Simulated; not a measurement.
A run. Input:

Input:
```yaml
crystal:
  lattice:
    - [0.0, 4.1380184389, 4.3834469689]
    - [2.4672332987, 0.0, 4.3834469689]
    - [2.4672332987, 4.1380184389, 0.0]
  atoms:
    - { symbol: Ga, position: [0.082881062, 0.417118938, 0.082881062] }
    - { symbol: Ga, position: [0.417118938, 0.082881062, 0.417118938] }
    - { symbol: Ga, position: [0.167118938, 0.832881062, 0.167118938] }
    - { symbol: Ga, position: [0.832881062, 0.167118938, 0.832881062] }
    - { symbol: Mo, position: [0.75, 0.75, 0.75] }
    - { symbol: Mo, position: [0.5, 0.5, 0.5] }
kpoints:
  mp_grid: { grid: [11, 11, 11] }
basis: { xc_grid: 2 }
hamiltonian:
  xc: pbesol
  pseudopotentials: { paw: { folder: ./paw }, kind: paw }
scf:
  occupations: { method: gaussian, width: 0.1 }
relax:
  f_tol: 0.002
  max_steps: 60
  cell: { stress_tol: 0.015 }
output: { eigenvalues: true }
```

Output (shortened):

```
Pseudopotential: Ga, paw, valence charge 13
Pseudopotential: Mo, paw, valence charge 14
Functional definition: PBEsol
Crystal: 6 atoms, lattice volume = 89.505 Å³
Basis set: ecut = 420 eV, 1735 PW (Γ), exchange–correlation on 90×72×72 points (8 copies of the dense FFT grid, shifted against one another)
Bands: 48, of which v1, the nominal top of the filled ones, is band 40 counted from 1 (39 counted from 0)
Symmetry: 8 space group operations
Space group: Fddd (ITA 70), of the structure as read, at distance tolerance 4.5e-5 Å
k-points: 216 of 1331
SCF iter   1: F=—  HF=-24772.629078 eV  |F-HF|=—  |Δ(HF+E_count)|=         —  Δρ=1.09e-1  dr2=1.75e1  ethr=3.10e-3  ⟨swp⟩=5.9  Hψ=33763  notcnv=0  defer=43
preconditioner: auto → Kerker (q_TF=auto, 2.678 Å⁻¹)
SCF iter   2: F=—  HF=-24769.653451 eV  |F-HF|=—  |Δ(HF+E_count)|=    2.98e0  Δρ=5.90e-2  dr2=4.85e0  ethr=3.10e-3  ⟨swp⟩=2.0  Hψ=21582  notcnv=0  defer=454
SCF iter   3: F=—  HF=-24768.692211 eV  |F-HF|=—  |Δ(HF+E_count)|=   9.61e-1  Δρ=1.02e-2  dr2=9.20e-2  ethr=3.10e-3  ⟨swp⟩=2.9  Hψ=21415  notcnv=0  defer=454
SCF iter   4: F=—  HF=-24768.690720 eV  |F-HF|=—  |Δ(HF+E_count)|=   1.49e-3  Δρ=5.31e-3  dr2=3.44e-2  ethr=1.15e-4  ⟨swp⟩=2.1  Hψ=21594  notcnv=0  defer=462
SCF iter   5: F=—  HF=-24768.680630 eV  |F-HF|=—  |Δ(HF+E_count)|=   1.01e-2  Δρ=2.69e-3  dr2=1.08e-2  ethr=4.30e-5  ⟨swp⟩=2.0  Hψ=14624  notcnv=0  defer=462
SCF iter   6: F=—  HF=-24768.678543 eV  |F-HF|=—  |Δ(HF+E_count)|=   2.09e-3  Δρ=2.56e-4  dr2=6.96e-5  ethr=1.35e-5  ⟨swp⟩=2.0  Hψ=11828  notcnv=0  defer=462
SCF iter   7: F=—  HF=-24768.678521 eV  |F-HF|=—  |Δ(HF+E_count)|=   2.19e-5  Δρ=7.51e-5  dr2=7.74e-6  ethr=8.70e-8  ⟨swp⟩=2.0  Hψ=16724  notcnv=0  defer=462
SCF iter   8: F=—  HF=-24768.678521 eV  |F-HF|=—  |Δ(HF+E_count)|=   5.35e-7  Δρ=3.83e-5  dr2=2.59e-6  ethr=9.68e-9  ⟨swp⟩=2.2  Hψ=16854  notcnv=0  defer=462
SCF iter   9: F=-24768.678520 eV  HF=-24768.678520 eV  |F-HF|=6.91e-8  |Δ(HF+E_count)|=   4.72e-7  Δρ=6.97e-6  dr2=8.36e-8  ethr=1.25e-10  ⟨swp⟩=9.1  Hψ=45303  notcnv=0
SCF 1 converged in 9 iterations: F = -24768.678520 eV  dr2 = 8.36e-8
relax step   1: F+E_penalty+E_count = -24768.67852011 eV  Δ(F+E_penalty+E_count) = +0.000e0 eV  max|allowed force component| = 3.063e-3 eV/Å  Δτ_max = 0.0000 Å  P = -0.010 GPa  Ω = 89.505 Å³  (9 SCF iters, dr2 threshold 1.00e-7 eV, accepted)
Crystal: 6 atoms, lattice volume = 89.489 Å³
iter 1 solved again at ethr=2.17e-9 eV; its pass at ethr=3.10e-3 eV (dr2=1.73e-6 eV) is discarded
SCF iter   1: F=—  HF=-24768.678531 eV  |F-HF|=—  |Δ(HF+E_count)|=         —  Δρ=5.94e-5  dr2=2.23e-6  ethr=2.17e-9  ⟨swp⟩=2.0  Hψ=41648  notcnv=0
preconditioner: auto → Kerker (q_TF=auto, 2.678 Å⁻¹)
SCF iter   2: F=—  HF=-24768.678530 eV  |F-HF|=—  |Δ(HF+E_count)|=   1.09e-6  Δρ=3.17e-5  dr2=7.70e-7  ethr=2.17e-9  ⟨swp⟩=1.0  Hψ=10368  notcnv=0
SCF iter   3: F=—  HF=-24768.678530 eV  |F-HF|=—  |Δ(HF+E_count)|=   2.05e-7  Δρ=4.62e-6  dr2=2.22e-8  ethr=9.63e-10  ⟨swp⟩=2.1  Hψ=16447  notcnv=0
SCF iter   4: F=—  HF=-24768.678530 eV  |F-HF|=—  |Δ(HF+E_count)|=   2.83e-9  Δρ=2.02e-6  dr2=2.15e-9  ethr=2.77e-11  ⟨swp⟩=2.0  Hψ=17259  notcnv=0
iter 5 did not close the SCF: its close was put off for the readings that it lacked (scf_convergence_deferred on its scf_iter line)
SCF iter   5: F=-24768.678530 eV  HF=-24768.678530 eV  |F-HF|=3.24e-10  |Δ(HF+E_count)|=   1.94e-9  Δρ=6.51e-7  dr2=2.21e-10  ethr=2.69e-12  ⟨swp⟩=2.0  Hψ=17277  notcnv=0
SCF iter   6: F=-24768.678530 eV  HF=-24768.678530 eV  |F-HF|=7.28e-12  |Δ(HF+E_count)|=  1.02e-10  Δρ=1.72e-7  dr2=3.20e-11  ethr=1.00e-12  ⟨swp⟩=2.0  Hψ=32679  notcnv=0
SCF 2 converged in 6 iterations: F = -24768.678530 eV  dr2 = 3.20e-11
relax step   2: F+E_penalty+E_count = -24768.67853015 eV  Δ(F+E_penalty+E_count) = -1.004e-5 eV  max|allowed force component| = 1.461e-3 eV/Å  Δτ_max = 0.0003 Å  P = +0.010 GPa  Ω = 89.489 Å³  energy of the carried Pulay correction = +4.530e-6 eV  (6 SCF …
Crystal: 6 atoms, lattice volume = 89.494 Å³
iter 1 solved again at ethr=2.56e-10 eV; its pass at ethr=3.10e-3 eV (dr2=2.05e-7 eV) is discarded
SCF iter   1: F=—  HF=-24768.678530 eV  |F-HF|=—  |Δ(HF+E_count)|=         —  Δρ=2.23e-5  dr2=1.80e-7  ethr=2.56e-10  ⟨swp⟩=2.0  Hψ=41644  notcnv=0
preconditioner: auto → Kerker (q_TF=auto, 2.678 Å⁻¹)
SCF iter   2: F=—  HF=-24768.678530 eV  |F-HF|=—  |Δ(HF+E_count)|=   6.75e-7  Δρ=1.16e-5  dr2=5.50e-8  ethr=2.24e-10  ⟨swp⟩=1.0  Hψ=10368  notcnv=0
SCF iter   3: F=—  HF=-24768.678530 eV  |F-HF|=—  |Δ(HF+E_count)|=   8.11e-9  Δρ=1.20e-6  dr2=1.74e-9  ethr=6.88e-11  ⟨swp⟩=2.0  Hψ=16515  notcnv=0
iter 4 did not close the SCF: its close was put off for the readings that it lacked (scf_convergence_deferred on its scf_iter line)
SCF iter   4: F=-24768.678530 eV  HF=-24768.678530 eV  |F-HF|=1.15e-9  |Δ(HF+E_count)|=  1.13e-10  Δρ=8.46e-7  dr2=3.29e-10  ethr=2.17e-12  ⟨swp⟩=2.0  Hψ=17295  notcnv=0
iter 5 did not close the SCF: its close was put off for the readings that it lacked (scf_convergence_deferred on its scf_iter line)
SCF iter   5: F=-24768.678530 eV  HF=-24768.678530 eV  |F-HF|=3.64e-12  |Δ(HF+E_count)|=  4.77e-10  Δρ=1.80e-7  dr2=2.68e-11  ethr=1.00e-12  ⟨swp⟩=2.0  Hψ=14689  notcnv=0
SCF iter   6: F=-24768.678530 eV  HF=-24768.678530 eV  |F-HF|=3.64e-12  |Δ(HF+E_count)|=  7.28e-12  Δρ=5.67e-8  dr2=3.05e-12  ethr=1.00e-12  ⟨swp⟩=2.0  Hψ=28279  notcnv=0
SCF 3 converged in 6 iterations: F = -24768.678530 eV  dr2 = 3.05e-12
relax step   3: F+E_penalty+E_count = -24768.67852976 eV  Δ(F+E_penalty+E_count) = +3.883e-7 eV  max|allowed force component| = 3.056e-4 eV/Å  Δτ_max = 0.0001 Å  P = +0.000 GPa  Ω = 89.494 Å³  energy of the carried Pulay correction = +3.130e-6 eV  (6 SCF …
Crystal: 6 atoms, lattice volume = 89.494 Å³
iter 1 solved again at ethr=1.13e-8 eV; its pass at ethr=3.10e-3 eV (dr2=9.04e-6 eV) is discarded
SCF iter   1: F=—  HF=-24768.678526 eV  |F-HF|=—  |Δ(HF+E_count)|=         —  Δρ=4.43e-7  dr2=1.02e-10  ethr=1.13e-8  ⟨swp⟩=3.2  Hψ=63917  notcnv=0
preconditioner: auto → Kerker (q_TF=auto, 2.678 Å⁻¹)
SCF iter   2: F=—  HF=-24768.678525 eV  |F-HF|=—  |Δ(HF+E_count)|=   5.46e-7  Δρ=3.94e-7  dr2=5.65e-11  ethr=1.00e-12  ⟨swp⟩=3.0  Hψ=22216  notcnv=0
SCF iter   3: F=—  HF=-24768.678525 eV  |F-HF|=—  |Δ(HF+E_count)|=    0.00e0  Δρ=1.77e-7  dr2=1.25e-11  ethr=1.00e-12  ⟨swp⟩=1.0  Hψ=10368  notcnv=0
iter 4 did not close the SCF: its close was put off for the readings that it lacked (scf_convergence_deferred on its scf_iter line)
SCF iter   4: F=-24768.678525 eV  HF=-24768.678525 eV  |F-HF|=3.64e-12  |Δ(HF+E_count)|=  7.28e-12  Δρ=3.70e-8  dr2=1.28e-12  ethr=1.00e-12  ⟨swp⟩=1.0  Hψ=10368  notcnv=0
iter 5 did not close the SCF: its close was put off for the readings that it lacked (scf_convergence_deferred on its scf_iter line)
SCF iter   5: F=-24768.678525 eV  HF=-24768.678525 eV  |F-HF|=0.00e0  |Δ(HF+E_count)|=  7.28e-12  Δρ=1.32e-8  dr2=7.81e-14  ethr=1.00e-12  ⟨swp⟩=1.0  Hψ=10368  notcnv=0
iter 6 did not close the SCF: its close was put off for the readings that it lacked (scf_convergence_deferred on its scf_iter line)
SCF iter   6: F=-24768.678525 eV  HF=-24768.678525 eV  |F-HF|=3.64e-12  |Δ(HF+E_count)|=  7.28e-12  Δρ=4.08e-9  dr2=1.29e-14  ethr=1.00e-12  ⟨swp⟩=1.0  Hψ=10368  notcnv=0
iter 7 did not close the SCF: its close was put off for the readings that it lacked (scf_convergence_deferred on its scf_iter line)
SCF iter   7: F=-24768.678525 eV  HF=-24768.678525 eV  |F-HF|=0.00e0  |Δ(HF+E_count)|=    0.00e0  Δρ=2.05e-9  dr2=5.88e-15  ethr=1.00e-12  ⟨swp⟩=1.0  Hψ=10368  notcnv=0
SCF iter   8: F=-24768.678525 eV  HF=-24768.678525 eV  |F-HF|=1.09e-11  |Δ(HF+E_count)|=  3.64e-12  Δρ=7.69e-10  dr2=6.71e-16  ethr=1.00e-12  ⟨swp⟩=2.0  Hψ=29287  notcnv=0
SCF 4 converged in 8 iterations: F = -24768.678525 eV  dr2 = 6.71e-16
relax step   4: F+E_penalty+E_count = -24768.67852498 eV  Δ(F+E_penalty+E_count) = +4.785e-6 eV  max|allowed force component| = 3.040e-4 eV/Å  Δτ_max = 0.0000 Å  P = +0.000 GPa  Ω = 89.494 Å³  stress off target by 3.73e-3 GPa  SCF on the basis re-selected at …
basis re-selected at this cell: Δ(F+E_penalty+E_count) = +4.785e-6 eV, ΔP = +0.000 GPa vs the last step
the relaxation is at rest under the 8 symmetry operations that the run kept from its start: a minimum is not shown …
SCF converged after 8 iterations
Stability not checked: this state was not tested for a lower state beside it, because too few of the mixer's solves of this state at the end of the SCF gave a …
Free energy (F): -24768.678525 eV
Harris-Foulkes:  -24768.678525 eV  (|F-HF|=1.09e-11)
Internal energy: -24768.665740 eV  (E = F + TS)
E sigma→0 (E₀):  -24768.672133 eV
Entropy (-TS):   -0.012785 eV (-2.131 meV/atom)
Fermi energy:    15.226191 eV
--- Per-component energies (eV) ---
  E_band       = -81.726048
  E_kinetic    = 1297.192094
  E_local      = -5863.595411  (includes V_loc(G=0)·N_el)
  E_nonlocal   = -69.806039
  E_hartree    = 3581.129938
  E_xc         = -606.626596
  E_vxc        = -668.906571  (∫ρ·V_xc dr)
  E_paw        = -14110.840055  (= ΣΔE_a)
  E_vpaw       = -1938.869265  (= ΣTr[D̂ρ^β])
  E_aug_tail   = -0.000732  (compensation charges beyond the density's cutoff)
  E_ewald      = -8999.989454
  E_core_change = 3.870516  (= ΣΔE_core)
  E_smearing   = -0.012785  (= −TS)
  E_closure    = 0.000000  (closes the sum)
  Σ components = -24768.678525   (vs F -24768.678525, Δ=0.00e0)
  [band-id]    e_kinetic+e_local+e_nonlocal+2·e_hartree+e_vxc+e_vpaw+e_augmentation_tail = -81.726049   (vs E_band -81.726048, Δ=-5.98e-7)
--- Forces (eV/Å), atoms counted from 1 ---
  atom   1  Ga     0.00000000     0.00030404     0.00000000
  atom   2  Ga     0.00000000    -0.00030404     0.00000000
  atom   3  Ga     0.00000000    -0.00030404     0.00000000
  atom   4  Ga     0.00000000     0.00030404     0.00000000
  atom   5  Mo     0.00000000     0.00000000     0.00000000
  atom   6  Mo     0.00000000     0.00000000     0.00000000
  max |Σ_I F_I| component: 0.00e0 eV/Å
--- Stress (GPa, compression-positive) ---
        0.000196       0.000000       0.000000
        0.000000       0.003733       0.000000
        0.000000       0.000000      -0.003353
  P = ⅓ Tr σ = 0.0002 GPa (0.002 kbar)
--- Band table (eV; the first three rows and the last of 216) ---
  k-point 0: bands = ["-45.1262", "-45.0992", "-19.3625", "-19.3333", "-19.2124", "-19.2081", "-19.2047", "-19.1862", "0.8362", "0.8790", "0.9079", "0.9594", "1.0313", "1.0346", "1.0723", "1.0971", "1.1210", "1.1248", "1.1384", "1.1579", "1.1675", "1.1692", …
  k-point 1: bands = ["-45.1258", "-45.0996", "-19.3619", "-19.3329", "-19.2211", "-19.2077", "-19.1986", "-19.1863", "0.8359", "0.8856", "0.8949", "0.9792", "1.0176", "1.0272", "1.0677", "1.0952", "1.1122", "1.1212", "1.1255", "1.1582", "1.1659", "1.1726", …
  k-point 2: bands = ["-45.1246", "-45.1008", "-19.3607", "-19.3309", "-19.2352", "-19.2058", "-19.1928", "-19.1858", "0.8358", "0.8794", "0.9052", "0.9842", "0.9995", "1.0135", "1.0556", "1.0822", "1.1027", "1.1088", "1.1268", "1.1566", "1.1743", "1.1829", …
  k-point 215: bands = ["-45.1128", "-45.1122", "-19.3095", "-19.3015", "-19.2865", "-19.2782", "-19.1734", "-19.1728", "0.8443", "0.8487", "0.9788", "0.9806", "1.0219", "1.0280", "1.0638", "1.0719", "1.0966", "1.1112", "1.1397", "1.1496", "1.1563", "1.1627", …
--- Relaxed structure (3 steps of the walk, 3 accepted, 1 SCFs on fresh bases) ---
  F+E_penalty+E_count = -24768.67852498 eV   max|allowed force component| = 3.040e-4 eV/Å   (the final SCF, on the basis selected at the relaxed cell)
  cell:  # Å, volume = 89.4938 Å³
    - [0.0, 4.137592492744047, 4.384076850762589]
    - [2.466817417260698, 0.0, 4.384076850762589]
    - [2.466817417260698, 4.137592492744047, 0.0]
  atoms:
    - { symbol: Ga, position: [0.0829346351077711, 0.4170653648922289, 0.0829346351077711] }
    - { symbol: Ga, position: [0.41706536489222884, 0.08293463510777116, 0.4170653648922289] }
    - { symbol: Ga, position: [0.1670653648922289, 0.8329346351077711, 0.1670653648922289] }
    - { symbol: Ga, position: [0.832934635107771, 0.167065364892229, 0.8329346351077711] }
    - { symbol: Mo, position: [0.7499999999999999, 0.7500000000000003, 0.7499999999999999] }
    - { symbol: Mo, position: [0.5, 0.5, 0.5] }
```

Cost: very roughly 4 core-minutes on shared cores.

The start of the workflow was typed in or built on a structure type; neither database checked (COD, Materials Project) lists it. Its standing as an ambient phase is unchecked. The cell was relaxed with PBEsol under the symmetry of its start; whether a distortion lowers the energy is not shown. The run is not spin-polarised. Scalar-relativistic: spin–orbit coupling is off unless named, which matters more the heavier the elements.

Potentials: the earlier of the program's two PAW sets. The files were generated under PBE; for other functionals the program regenerates the frozen cores, and for LDA and PBEsol the local potential too.

The program is a plane-wave DFT code.
